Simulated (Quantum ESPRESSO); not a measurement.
N2 (changed cell): field gradients at the nuclei

```
N
1.0
    4.10448     0.00000     0.00000
    0.00000     4.10448     0.00000
    0.00000     0.00000     5.29245
N
4
Direct
  0.90510   0.90510   0.00000
  0.09490   0.09490   0.00000
  0.59490   0.40510   0.50000
  0.40510   0.59490   0.50000
```
The cell was made here from a computed Materials Project entry: strained by -1 % along the unique axis and by +0.5 % across it, atoms relaxed (PBE without dispersion, pw.x of a modified build of Quantum ESPRESSO, symmetry kept). The parent is N2 in P4₂/mnm; whether this form has been observed was not checked. Stability against distortions was not tested.

Computed: field gradients by the PAW reconstruction of the field gradient on a scalar-relativistic PBE ground state (Quantum ESPRESSO, JTH datasets), 25 Ha, k-mesh 6×6×4 through Γ.

```
site                  site symmetry  Vzz (10²¹ V/m²)   η_Q  ∣C_Q∣ (MHz)
--------------------  -------------  ---------------  ----  -----------
N (atoms 1, 2, 3, 4)            m2m           -11.68  0.00   5.76 (¹⁴N)
```

Quadrupole moments taken as inputs (sizes, barn, from the tables of PySCF and pymatgen): ¹⁴N 0.0204.

Principal values are ordered |Vxx| ≤ |Vyy| ≤ |Vzz|, η = (Vxx − Vyy)/Vzz, and C_Q = eQVzz/h is given by its size. Cores are frozen. Against all-electron runs on small test molecules, this scheme's |Vzz| missed by under 1 % on N.
